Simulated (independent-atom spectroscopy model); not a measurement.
## X-ray reflectivity of InP / Al₂O₃

Simulated: specular X-ray reflectivity by Parratt recursion with Névot-Croce roughness and Henke factors; no beam divergence or background; θ is the grazing angle of incidence, not 2θ. Photon energy 6930.3 eV; layers from the top.

```tsv
layer	density (g/cm³)	thickness (nm)	roughness of its top (nm)
InP	4.27	2.26	0.75
Al₂O₃	3.95	substrate	0.43
```

(θ (°), log₁₀ R): (0.100, -0.02), (0.150, -0.03), (0.200, -0.04), (0.250, -0.06), (0.300, -0.08), (0.350, -0.63), (0.400, -1.20), (0.450, -1.57), (0.500, -1.86), (0.550, -2.10), (0.600, -2.32), (0.650, -2.52), (0.700, -2.69), (0.750, -2.86), (0.800, -3.01), (0.850, -3.15), (0.900, -3.29), (0.950, -3.41), (1.000, -3.53), (1.050, -3.65), (1.100, -3.76), (1.150, -3.86), (1.200, -3.96), (1.250, -4.06), (1.300, -4.16), (1.350, -4.25), (1.400, -4.35), (1.450, -4.44), (1.500, -4.53), (1.550, -4.63), (1.600, -4.72), (1.650, -4.82), (1.700, -4.92), (1.750, -5.02), (1.800, -5.12), (1.850, -5.23), (1.900, -5.33), (1.950, -5.44), (2.000, -5.56), (2.050, -5.68)

The reflectivity stays below one half from 0.35° on. Away from its ends the grid shows no minima deeper than 0.02 in log₁₀ R, and log₁₀ R is -5.7 at 2.05°.
